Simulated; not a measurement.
Input file for the program:

Input:
```yaml
crystal:
  lattice:
    - [7.6055330232, 0.0, 0.0]
    - [-3.8027665116, 6.5865848074, 0.0]
    - [0.0, 0.0, 2.9054999056]
  atoms:
    - { symbol: Si, position: [0.2306910939, 0.8246257391, 0.75] }
    - { symbol: Si, position: [0.7693089061, 0.1753742609, 0.25] }
    - { symbol: Si, position: [0.4060653548, 0.2306910939, 0.25] }
    - { symbol: Si, position: [0.5939346452, 0.7693089061, 0.75] }
    - { symbol: Si, position: [0.1753742609, 0.4060653548, 0.75] }
    - { symbol: Si, position: [0.8246257391, 0.5939346452, 0.25] }
    - { symbol: N, position: [0.3333333333, 0.6666666667, 0.75] }
    - { symbol: N, position: [0.6666666667, 0.3333333333, 0.25] }
    - { symbol: N, position: [0.9687951988, 0.6696925802, 0.75] }
    - { symbol: N, position: [0.0312048012, 0.3303074198, 0.25] }
    - { symbol: N, position: [0.2991026186, 0.9687951988, 0.25] }
    - { symbol: N, position: [0.7008973814, 0.0312048012, 0.75] }
    - { symbol: N, position: [0.3303074198, 0.2991026186, 0.75] }
    - { symbol: N, position: [0.6696925802, 0.7008973814, 0.25] }
kpoints:
  mp_grid: { grid: [4, 4, 10] }
  band_path:
    path:
      - [[0.0, 0.0, 0.0], [0.5, 0.0, 0.0], [0.3333333333, 0.3333333333, 0.0], [0.0, 0.0, 0.0], [0.0, 0.0, 0.5], [0.5, 0.0, 0.5], [0.3333333333, 0.3333333333, 0.5], [0.0, 0.0, 0.5]]  # Γ-M-K-Γ-A-L-H-A
      - [[0.5, 0.0, 0.5], [0.5, 0.0, 0.0]]  # L-M
      - [[0.3333333333, 0.3333333333, 0.5], [0.3333333333, 0.3333333333, 0.0]]  # H-K
      - [VBM, CBM]
    npoints: 7
hamiltonian:
  xc: r2scan
  pseudopotentials: { paw: { folder: ./paw }, kind: paw }
scf:
  n_extra_bands: 28
  convergence: { dr2_threshold: 0.0000000001 }
  occupations: { method: fixed }
checkpoint: { write: static.run }
output:
  forces: true
  stress: true
  eigenvalues: true
  cutoff_correction: 700 eV
  dos:
    e_range: [-15.0, 12.0]
    de: 0.05
    nscf_kmesh: { grid: [7, 7, 14] }
    projected: { site_lists: { cell: [N, Si] } }
```

Output (shortened):

```
Pseudopotential: Si, paw, valence charge 4
Pseudopotential: N, paw, valence charge 5
Functional definition: r2SCAN
Crystal: 14 atoms, lattice volume = 145.550 Å³
Basis set: ecut = 500 eV, 3695 PW (Γ), exchange–correlation on 240×240×96 points (64 copies of the dense FFT grid, shifted against one another)
Bands: 60, of which v1, the nominal top of the filled ones, is band 32 counted from 1 (31 counted from 0)
Symmetry: 12 space group operations
Space group: P63/m (ITA 176), of the structure as read, at distance tolerance 5.3e-5 Å
k-points: 24 of 160
SCF iter   1: F=—  HF=-6939.305857 eV  |F-HF|=—  |Δ(HF+E_count)|=         —  Δρ=1.52e-1  dr2=3.52e1  dr2_τ=4.74e0  ethr=3.10e-3  ⟨swp⟩=5.0  Hψ=5424  notcnv=0  defer=604
preconditioner: auto → Resta (q_TF=auto, 2.379 Å⁻¹)
SCF iter   2: F=—  HF=-6930.091752 eV  |F-HF|=—  |Δ(HF+E_count)|=    9.21e0  Δρ=5.11e-2  dr2=2.29e0  dr2_τ=7.32e-1  ethr=3.10e-3  ⟨swp⟩=4.0  Hψ=3145  notcnv=0  defer=613
SCF iter   3: F=—  HF=-6930.745012 eV  |F-HF|=—  |Δ(HF+E_count)|=   6.53e-1  Δρ=2.47e-2  dr2=4.91e-1  dr2_τ=2.62e-2  ethr=3.10e-3  ⟨swp⟩=3.0  Hψ=1608  notcnv=0  defer=605
SCF iter   4: F=—  HF=-6930.838856 eV  |F-HF|=—  |Δ(HF+E_count)|=   9.38e-2  Δρ=2.12e-3  dr2=4.73e-3  dr2_τ=6.56e-4  ethr=7.67e-4  ⟨swp⟩=3.0  Hψ=1733  notcnv=0  defer=613
SCF iter   5: F=—  HF=-6930.839713 eV  |F-HF|=—  |Δ(HF+E_count)|=   8.57e-4  Δρ=9.23e-4  dr2=1.22e-3  dr2_τ=1.81e-4  ethr=7.40e-6  ⟨swp⟩=2.1  Hψ=1625  notcnv=0  defer=621
SCF iter   6: F=—  HF=-6930.839632 eV  |F-HF|=—  |Δ(HF+E_count)|=   8.09e-5  Δρ=1.99e-4  dr2=7.50e-5  dr2_τ=5.80e-6  ethr=1.91e-6  ⟨swp⟩=2.1  Hψ=1698  notcnv=0  defer=620
SCF iter   7: F=—  HF=-6930.839660 eV  |F-HF|=—  |Δ(HF+E_count)|=   2.84e-5  Δρ=4.11e-5  dr2=3.00e-6  dr2_τ=9.64e-8  ethr=1.17e-7  ⟨swp⟩=2.0  Hψ=1735  notcnv=0  defer=571
SCF iter   8: F=—  HF=-6930.839538 eV  |F-HF|=—  |Δ(HF+E_count)|=   1.22e-4  Δρ=9.40e-6  dr2=1.08e-7  dr2_τ=9.16e-9  ethr=4.68e-9  ⟨swp⟩=2.3  Hψ=1917  notcnv=0  defer=533
SCF iter  10: F=-6930.839538 eV  HF=-6930.839538 eV  |F-HF|=2.73e-11  |Δ(HF+E_count)|=   1.53e-9  Δρ=2.71e-7  dr2=7.06e-11  dr2_τ=7.62e-12  ethr=1.00e-12  ⟨swp⟩=15.5  Hψ=11717  notcnv=0
SCF 1 converged in 10 iterations: F = -6930.839538 eV  dr2 = 7.06e-11
NSCF: frozen V_eff on 32 k-points
NSCF: frozen V_eff on 32 k-points
NSCF: frozen V_eff on 32 k-points
NSCF: frozen V_eff on 32 k-points
NSCF: frozen V_eff on 13 k-points
NSCF: frozen V_eff on 20 k-points
NSCF: frozen V_eff on 13 k-points
NSCF: frozen V_eff on 9 k-points
NSCF: frozen V_eff on 8 k-points
NSCF: frozen V_eff on 3 k-points
NSCF: frozen V_eff on 74 k-points
NSCF: frozen V_eff on 72 k-points
SCF converged after 10 iterations
Free energy (F): -6930.839538 eV
Harris-Foulkes:  -6930.839538 eV  (|F-HF|=2.73e-11)
Internal energy: -6930.839538 eV  (E = F + TS)
E sigma→0 (E₀):  -6930.839538 eV
Estimated correction to a cutoff of 700 eV: -0.023762 eV
Fermi energy:    8.036366 eV
--- Per-component energies (eV) ---
  E_band       = 28.297084
  E_kinetic    = 1341.574862
  E_local      = -2030.368860  (includes V_loc(G=0)·N_el)
  E_nonlocal   = 396.986227
  E_hartree    = 723.587142
  E_xc         = -804.154396
  E_vxc        = -996.951237  (∫ρ·V_xc dr)
  E_paw        = -4152.725530  (= ΣΔE_a)
  E_vpaw       = -183.371536  (= ΣTr[D̂ρ^β])
  E_aug_tail   = 0.000010  (compensation charges beyond the density's cutoff)
  E_vtau       = 53.253152  (kinetic-family band-sum trace: ∫τ·v_τ [+ j·A + Jᵃ·Aᵃ] dr)
  E_ewald      = -2405.043876
  E_core_change = -0.695117  (= ΣΔE_core)
  E_smearing   =  0.000000  (= −TS)
  E_closure    =  0.000000  (closes the sum)
  Σ components = -6930.839538   (vs F -6930.839538, Δ=0.00e0)
  [band-id]    e_kinetic+e_local+e_nonlocal+2·e_hartree+e_vxc+e_vpaw+e_augmentation_tail+e_vtau = 28.296902   (vs E_band 28.297084, Δ=-1.83e-4)
--- Forces (eV/Å), atoms counted from 1 ---
  atom   1  Si    -0.00530795     0.00021598     0.00000000
  atom   2  Si     0.00530795    -0.00021598     0.00000000
  atom   3  Si    -0.00284102    -0.00448883     0.00000000
  atom   4  Si     0.00284102     0.00448883     0.00000000
  atom   5  Si     0.00246694    -0.00470481     0.00000000
  atom   6  Si    -0.00246694     0.00470481     0.00000000
  atom   7  N      0.00000000     0.00000000     0.00000000
  atom   8  N      0.00000000     0.00000000     0.00000000
  atom   9  N      0.00012716     0.00004211     0.00000000
  atom  10  N     -0.00012716    -0.00004211     0.00000000
  atom  11  N      0.00002711     0.00013118     0.00000000
  atom  12  N     -0.00002711    -0.00013118     0.00000000
  atom  13  N     -0.00010005     0.00008907     0.00000000
  atom  14  N      0.00010005    -0.00008907     0.00000000
  max |Σ_I F_I| component: 2.57e-18 eV/Å
--- Stress (GPa, compression-positive) ---
       -0.000311      -0.000001       0.000000
        0.000001      -0.000311       0.000000
        0.000000       0.000000       0.012951
  P = ⅓ Tr σ = 0.0041 GPa (0.041 kbar)
--- Band table (eV; the first three rows and the last of 24) ---
  k-point 0: bands = ["-11.0664", "-9.5960", "-9.5960", "-8.9443", "-8.8065", "-8.8065", "-7.5911", "-7.2851", "-0.2459", "-0.2459", "-0.1816", "0.5039", "0.5039", "2.0641", "2.0641", "2.9409", "3.3328", "3.8745", "3.8745", "4.0446", "4.0446", "4.6340", …
  k-point 1: bands = ["-10.9439", "-9.4870", "-9.4870", "-8.8595", "-8.7140", "-8.7140", "-7.5431", "-7.2685", "-0.2276", "-0.2276", "-0.1001", "0.5287", "0.5287", "2.1113", "2.1113", "2.8146", "2.9567", "3.5296", "3.5296", "3.6201", "3.6201", "4.5019", …
  k-point 2: bands = ["-10.5859", "-9.1748", "-9.1748", "-8.6248", "-8.4584", "-8.4584", "-7.4200", "-7.2528", "-0.2957", "-0.2957", "0.1264", "0.4701", "0.4701", "1.7286", "2.1498", "2.1498", "2.7265", "2.7265", "2.7420", "2.9750", "2.9750", "3.8539", …
  k-point 23: bands = ["-8.5363", "-8.5363", "-7.9554", "-7.9554", "-7.9182", "-7.9182", "-7.2853", "-7.2853", "-1.3109", "-1.3109", "-0.8234", "-0.8234", "-0.2428", "-0.2428", "1.2811", "1.2811", "1.9251", "1.9251", "2.9146", "2.9146", "3.3798", "3.3798", …
```

Cost: roughly 4 core-minutes on shared cores.

Space group P6_3/m. The r²SCAN relaxation kept the symmetry of its start.

Potentials: the earlier of the program's two PAW sets. The files were generated under PBE; for other functionals the program regenerates the frozen cores, and for LDA and PBEsol the local potential too.

The program is a plane-wave DFT code.
